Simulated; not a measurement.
**MoP2, first-principles data**

MoP₂:
```cif
data_Mo2P4
_chemical_formula_sum 'Mo2 P4'
_space_group_name_H-M_alt 'P 1'
_space_group_IT_number 1
_cell_length_a 5.78473
_cell_length_b 5.78473
_cell_length_c 4.95365
_cell_angle_alpha 90.000
_cell_angle_beta 90.000
_cell_angle_gamma 148.668
loop_
_space_group_symop_operation_xyz
  'x, y, z'
loop_
_atom_site_label
_atom_site_type_symbol
_atom_site_fract_x
_atom_site_fract_y
_atom_site_fract_z
_atom_site_occupancy
Mo1 Mo 0.90677 0.09323 0.49775 1
Mo2 Mo 0.09323 0.90677 0.99775 1
P1 P 0.56991 0.43009 0.37987 1
P2 P 0.43009 0.56991 0.87987 1
P3 P 0.29681 0.70319 0.19739 1
P4 P 0.70319 0.29681 0.69739 1
```

Space group Cmc2_1 (No. 36); conventional cell a = 3.124 Å, b = 11.140 Å, c = 4.954 Å, α = β = γ = 90.00°.

Method: plane-wave PAW PBEsol. Geometry: relaxed at this level of theory. Other levels are named where they apply.

### Cell and energy

```yaml
volume_per_atom: 14.37 Å³
density: 6.08 g/cm³
Formation energy from the elements (no fitted shifts): -0.64 eV/atom
```

### Electronic structure

```yaml
electronic_character: metallic (no gap)
Density of states at the Fermi level: 0.18 states/eV per atom (mean over ±0.08 eV)
Gap with spin–orbit coupling: none (metallic)
```

### Mechanics

```yaml
Bulk modulus (Birch–Murnaghan fit): 188 GPa
Pressure derivative B′: 4.0
```

### Phonons

```yaml
highest_zone_centre_frequency: 530 cm⁻¹
zone_centre_stability: no imaginary mode at Γ
```

The workflow started from a Materials Project entry (that database holds measured and hypothetical structures alike); the Crystallography Open Database copy checked does not list it. Whether it is the stable phase at ambient conditions was not checked. The cell was relaxed with PBEsol under the symmetry of its start. No spin polarisation was allowed. As this level gives no gap, phonon frequencies hold no LO–TO term and depend on the k-mesh and smearing (Fermi–Dirac, 0.1 eV here). The references are the lowest solids computed at this level, not always the standard phases. Scalar-relativistic: spin–orbit coupling is off unless named, which matters more the heavier the elements.

Potentials: the earlier of the program's two PAW sets. The files were generated under PBE; for other functionals the program regenerates the frozen cores, and for LDA and PBEsol the local potential too.
